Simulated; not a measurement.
According to plane-wave PAW PBEsol, Sc in the dhcp (α-La type) structure (P6_3/mmc) relaxes to a = 3.242 Å, c = 10.361 Å. Sc on 2a has 12 nearest neighbours from 3.20 Å (cuboctahedral); Sc on 2c has 12 nearest neighbours from 3.20 Å (anticuboctahedral).

Electronic character: metallic (no gap).

An equation-of-state fit gives a bulk modulus of 54.7 GPa. The relaxed-ion elastic constants in GPa are C11 = 93.1, C12 = 40.3, C13 = 31.4, C33 = 104, C44 = 26.6. The elastic constants imply a Debye temperature near 345 K. The highest mode at Γ lies at 215 cm⁻¹.

The start of the workflow was typed in or built on a structure type. Its sites differ from those of the usual phase in this space group: another stacking or structure type. The cell was relaxed with PBEsol under the symmetry of its start; whether a distortion lowers the energy is not shown. The run is not spin-polarised. As this level gives no gap, shear constants depend on the k-mesh and smearing (Fermi–Dirac, 0.1 eV here). As this level gives no gap, phonon frequencies hold no LO–TO term and depend on the k-mesh and smearing (Fermi–Dirac, 0.1 eV here). Axis ratios of metals converge slowly with the k-mesh, so a and c are less sure than the volume.

Potentials: the later of the program's two PAW sets.
